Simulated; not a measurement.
FeAs2:
```
FeAs2
1.0
    5.30333     0.00000     0.00000
    0.00000     5.98875     0.00000
    0.00000     0.00000     2.88668
Fe As
2 4
Direct
  0.00000   0.00000   0.00000
  0.50000   0.50000   0.50000
  0.17902   0.36104   0.00000
  0.82098   0.63896   0.00000
  0.67902   0.13896   0.50000
  0.32098   0.86104   0.50000
```

Relaxed with PBE. Special points in fractions of this cell's reciprocal vectors: Γ (0.000, 0.000, 0.000); X (0.500, 0.000, 0.000); S (0.500, 0.500, 0.000); Y (0.000, 0.500, 0.000); Z (0.000, 0.000, 0.500); U (0.500, 0.000, 0.500); R (0.500, 0.500, 0.500); T (0.000, 0.500, 0.500).

Q: List the band energies nearest the valence-band maximum at these points for plane-wave PAW PBE.

A: In eV from the valence-band maximum; about four levels below and three above (degenerate sets whole), none deeper than 8.9 eV; points with the same levels are listed once.

```csv
k,below,above
Γ,-0.56 -0.21 -0.17 -0.13,1.63 2.50 4.15
X,-0.58 -0.58 -0.22 -0.22,3.15 3.15 3.68 3.68
S,-1.04 -1.04 -0.17 -0.17,1.39 1.39 4.27 4.27
Y,-0.25 -0.25 -0.23 -0.23,2.44 2.44 2.93 2.93
Z,-0.97 -0.97 -0.33 -0.33,0.58 0.58 1.91 1.91
U,-0.91 -0.91 -0.44 -0.44,0.84 0.84 1.77 1.77
R,-0.83 -0.83 -0.01 -0.01,0.61 0.61 2.50 2.50
T,-0.96 -0.96 -0.43 -0.43,0.55 0.55 0.92 0.92
```

Space group Pnnm. The workflow started from an entry of the Crystallography Open Database (COD). Its standing as an ambient phase is unchecked. The PBE relaxation kept the symmetry of its start; whether a distortion lowers the energy is not shown. The workflow began spin-polarised and lost its moments. Scalar-relativistic: spin–orbit coupling is off unless named, which matters more the heavier the elements.

Potentials: the later of the program's two PAW sets.
